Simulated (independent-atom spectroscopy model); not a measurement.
## Ion backscattering of MnNiP₂O₈

Material: MnNiP₂O₈, density 3.718 g/cm³ (from a DFT-relaxed cell). Calculated for a thin film: kinematic factor at the mean atomic weight, Rutherford cross section in the laboratory frame with L'Ecuyer screening, area = atoms × cross section. Energy loss, isotope splitting and nuclear resonances are left out, resolution is ideal, and atoms about as light as the ion give no peak.

Input settings:

```yaml
task: "rbs"
elements: ["Mn", "Ni", "P", "O"]
counts: [1, 1, 2, 8]
density: 3.718   # g/cm^3
ion: "He"
ion_energy: 1.5   # MeV
scattering_angle: 150   # deg
```

Conditions: 1.5 MeV ⁴He ions, scattering angle 150°.

```
energy (keV)  assignment  relative intensity  kinematic factor  cross section (b/sr)
         577           O                59.1            0.3848                 0.151
         923           P                56.4            0.6156                 0.577
        1142          Mn                79.7            0.7615                  1.63
        1162          Ni               100.0            0.7750                  2.05
```
